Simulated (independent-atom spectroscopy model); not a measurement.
Sr₂CoSbO₆: ion backscattering

Material: Sr₂CoSbO₆, density 5.849 g/cm³ (from a DFT-relaxed cell). Simulated ion backscattering from a thin film (Rutherford cross sections with L'Ecuyer screening, mean atomic weights, no energy loss or resonances); ideal resolution, and atoms about as light as the ion give no peak.

Conditions: 2 MeV ⁴He ions, scattering angle 150°.

```
energy (keV)  assignment  relative intensity  kinematic factor  cross section (b/sr)
         770           O                12.0            0.3848                0.0850
        1552          Co                25.2            0.7758                  1.07
        1686          Sr               100.0            0.8431                  2.13
        1769          Sb                89.9            0.8845                  3.83
```

**Question.** How do the shares of the listed intensity compare with the atomic fractions?

**Answer.** Sr: 44.0 % of the intensity, 20.0 % of the atoms; Sb: 39.6 % of the intensity, 10.0 % of the atoms; Co: 11.1 % of the intensity, 10.0 % of the atoms; O: 5.3 % of the intensity, 60.0 % of the atoms. The Rutherford cross section grows roughly as Z².
